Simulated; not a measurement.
Input:

Input:
```yaml
crystal:
  lattice:
    - [-2.3163193106, 2.3163193106, 2.3163193106]
    - [2.3163193106, -2.3163193106, 2.3163193106]
    - [2.3163193106, 2.3163193106, -2.3163193106]
  atoms:
    - { symbol: B, position: [0.0, 0.25, 0.5] }
    - { symbol: B, position: [0.25, 0.5, 0.0] }
    - { symbol: B, position: [0.5, 0.0, 0.25] }
    - { symbol: B, position: [0.25, 0.25, 0.25] }
kpoints:
  mp_grid: { grid: [8, 8, 8] }
hamiltonian:
  xc: pbesol
  pseudopotentials: { paw: { folder: ./paw }, kind: paw }
scf:
  occupations: { method: fixed }
dielectric: { raman: true }
```

Output (shortened):

```
Pseudopotential: B, paw, valence charge 3
Functional definition: PBEsol
Crystal: 4 atoms, lattice volume = 49.711 Å³
Basis set: ecut = 420 eV, 959 PW (Γ), exchange–correlation on 60×60×60 points (8 copies of the dense FFT grid, shifted against one another)
Bands: 10, of which v1, the nominal top of the filled ones, is band 6 counted from 1 (5 counted from 0)
Symmetry: 24 space group operations
k-points: 78 of 512 (irreducible under 4 space group operations, time reversal used)
SCF iter   1: F=—  HF=-609.901934 eV  |F-HF|=—  |Δ(HF+E_count)|=         —  Δρ=1.11e-1  dr2=6.42e0  ethr=3.10e-3  ⟨swp⟩=5.0  Hψ=4484  notcnv=0  defer=51
preconditioner: auto → none
SCF iter   2: F=—  HF=-607.594171 eV  |F-HF|=—  |Δ(HF+E_count)|=    2.31e0  Δρ=3.22e-2  dr2=4.31e-1  ethr=3.10e-3  ⟨swp⟩=2.9  Hψ=2270  notcnv=0  defer=86
SCF iter   3: F=—  HF=-607.478994 eV  |F-HF|=—  |Δ(HF+E_count)|=   1.15e-1  Δρ=5.05e-3  dr2=6.61e-3  ethr=3.10e-3  ⟨swp⟩=2.9  Hψ=1423  notcnv=0  defer=134
SCF iter   4: F=—  HF=-607.480279 eV  |F-HF|=—  |Δ(HF+E_count)|=   1.28e-3  Δρ=3.07e-4  dr2=6.10e-5  ethr=5.50e-5  ⟨swp⟩=3.0  Hψ=1215  notcnv=0  defer=153
SCF iter   5: F=—  HF=-607.480264 eV  |F-HF|=—  |Δ(HF+E_count)|=   1.45e-5  Δρ=3.02e-5  dr2=2.05e-7  ethr=5.08e-7  ⟨swp⟩=2.3  Hψ=1219  notcnv=0  defer=142
SCF iter   6: F=—  HF=-607.480264 eV  |F-HF|=—  |Δ(HF+E_count)|=   3.60e-7  Δρ=1.92e-6  dr2=1.86e-9  ethr=1.71e-9  ⟨swp⟩=2.0  Hψ=1238  notcnv=0  defer=95
SCF iter   7: F=-607.480264 eV  HF=-607.480264 eV  |F-HF|=2.16e-11  |Δ(HF+E_count)|=   1.98e-9  Δρ=2.43e-7  dr2=2.56e-11  ethr=1.00e-12  ⟨swp⟩=5.9  Hψ=3996  notcnv=0
SCF 1 converged in 7 iterations: F = -607.480264 eV  dr2 = 2.56e-11
DFPT response loops at Γ: preconditioner auto → none (the input reference at scf.mixing.eps_inf says where Resta's filter doesn't serve); β = 0.50 …
── the response to a field inside a basis, on 12×12×12 k-points: an SCF that follows is theirs, and a resumed run solves both again ──
Crystal: 4 atoms, lattice volume = 49.711 Å³
Bands: 7, of which v1, the nominal top of the filled ones, is band 6 counted from 1 (5 counted from 0)
k-points: 68 of 1728 (time reversal used)
SCF iter   1: F=—  HF=-607.480325 eV  |F-HF|=—  |Δ(HF+E_count)|=         —  Δρ=6.04e-5  dr2=2.88e-7  ethr=1.00e-1
preconditioner: auto → none
SCF iter   2: F=—  HF=-607.480326 eV  |F-HF|=—  |Δ(HF+E_count)|=   7.90e-7  Δρ=3.01e-5  dr2=6.78e-8  ethr=2.40e-9
SCF iter   3: F=—  HF=-607.480326 eV  |F-HF|=—  |Δ(HF+E_count)|=   2.75e-7  Δρ=1.39e-6  dr2=3.55e-10  ethr=5.65e-10
SCF iter   4: F=-607.480326 eV  HF=-607.480326 eV  |F-HF|=1.07e-11  |Δ(HF+E_count)|=  4.25e-10  Δρ=1.32e-7  dr2=4.47e-12  ethr=2.96e-12
SCF 1 converged in 4 iterations: F = -607.480326 eV  dr2 = 4.47e-12
DFPT response loops at Γ: mixed as the last ones told, above
DFPT response loops at Γ: mixed as the last ones told, above
SCF converged after 7 iterations
Free energy (F): -607.480264 eV
Harris-Foulkes:  -607.480264 eV  (|F-HF|=2.16e-11)
Internal energy: -607.480264 eV  (E = F + TS)
E sigma→0 (E₀):  -607.480264 eV
Fermi energy:    2.408166 eV
--- Per-component energies (eV) ---
  E_band       = -21.989983
  E_kinetic    = 185.300171
  E_local      = -217.246537  (includes V_loc(G=0)·N_el)
  E_nonlocal   = 37.341040
  E_hartree    = 65.019431
  E_xc         = -125.013736
  E_vxc        = -146.725683  (∫ρ·V_xc dr)
  E_paw        = -300.438711  (= ΣΔE_a)
  E_vpaw       = -10.697803  (= ΣTr[D̂ρ^β])
  E_aug_tail   = 0.000018  (compensation charges beyond the density's cutoff)
  E_ewald      = -252.500784
  E_core_change = 0.058844  (= ΣΔE_core)
  E_smearing   =  0.000000  (= −TS)
  E_closure    = 0.000000  (closes the sum)
  Σ components = -607.480264   (vs F -607.480264, Δ=0.00e0)
  [band-id]    e_kinetic+e_local+e_nonlocal+2·e_hartree+e_vxc+e_vpaw+e_augmentation_tail = -21.989932   (vs E_band -21.989983, Δ=5.16e-5)
--- Band table (eV; the first three rows and the last of 78) ---
  k-point 0: bands = ["-8.1280", "-0.5041", "-0.5041", "-0.5041", "0.8438", "0.8438", "3.9513", "3.9513", "3.9513", "10.4538"]
  k-point 1: bands = ["-7.9832", "-1.6895", "-0.7568", "0.1347", "0.7581", "1.0791", "4.0061", "4.2114", "4.3846", "10.8756"]
  k-point 2: bands = ["-7.5614", "-3.0142", "-1.2236", "0.2667", "0.5315", "1.2820", "4.4111", "4.8680", "5.4355", "10.4314"]
  k-point 77: bands = ["-4.5705", "-4.5705", "-4.5705", "-0.0378", "-0.0378", "-0.0378", "7.1242", "7.4384", "7.4384", "7.4384"]
--- Dielectric response (ions clamped): 3 representative field directions + reference, inside a basis on a mesh of 1728 k-points (Σ response iterations 15) ---
  ε∞ (high-frequency dielectric tensor):
        8.456699     0.000000     0.000000
        0.000000     8.456699     0.000000
        0.000000     0.000000     8.456699
  Born effective charges Z* (e; rows j = field, columns β = displacement):
    site 0:
         0.00000   -0.11019    0.11019
        -0.11019    0.00000   -0.11019
         0.11019   -0.11019    0.00000
    site 1:
         0.00000   -0.11019   -0.11019
        -0.11019    0.00000    0.11019
        -0.11019    0.11019    0.00000
    site 2:
         0.00000    0.11019   -0.11019
         0.11019    0.00000   -0.11019
        -0.11019   -0.11019    0.00000
    site 3:
         0.00000    0.11019    0.11019
         0.11019    0.00000    0.11019
         0.11019    0.11019    0.00000
  Z* charge neutrality: 1.019e-3 e pre-enforcement
  solved inside a basis spanned on kpoints, on 12×12×12 k-points: ε∞ is read to err by 2.4e-2, Z* by 4.0e-3 e (field_mesh: kpoints solves on kpoints) …
  Raman tensors (in the event stream and the table raman_tensors.tsv) …
```

Cost: roughly 100 core-seconds on shared cores.

Space group I4_132. The start of the workflow was typed in or built on a structure type; neither database checked (COD, Materials Project) lists it. It is not the phase usual at ambient conditions (space group No. 166). The PBEsol relaxation kept the symmetry of its start; phonons on a q-mesh show weakly imaginary modes.

Potentials: the earlier of the program's two PAW sets. The files were generated under PBE; for other functionals the program regenerates the frozen cores, and for LDA and PBEsol the local potential too.

The program is a plane-wave DFT code.
